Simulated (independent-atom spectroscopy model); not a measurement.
Simulated: angle-resolved photoelectron peak ratio of a uniform film on a substrate, with effective attenuation lengths from TPP-2M inelastic mean free paths (nominal band gaps) corrected for elastic scattering by the single-scattering albedo, Dirac-Hartree-Slater cross sections, magic-angle geometry in the dipole approximation. Angles are from the surface normal. Film TaN (13.54 g/cm³) on SiO₂ (2.2 g/cm³), photon energy 9251.7 eV, peaks Ta 3p3/2 (film) and Si 1s (substrate).

Attenuation lengths: 6.29 nm for the film peak in the film, 6.57 nm for the substrate peak in the film and 15.2 nm in the substrate.

Question: The model is R = R∞·[1 − exp(−d/(L_f cos θ))]/exp(−d/(L_s cos θ)), with L_f and L_s the lengths of the film and substrate peaks in the film, and R∞ = 3.628 the ratio of the two bulk signals. How thick is the film?

| emission angle (°) | film/substrate ratio |
| --- | --- |
| 0 | 0.581 |
| 10 | 0.591 |
| 20 | 0.621 |
| 30 | 0.678 |
| 40 | 0.775 |
| 45 | 0.846 |
| 50 | 0.940 |
| 55 | 1.07 |

Answer: d = 0.94 nm. At normal emission 1 − exp(−d/L_f) = 0.139 and exp(−d/L_s) = 0.867, which gives R ≈ 0.581.
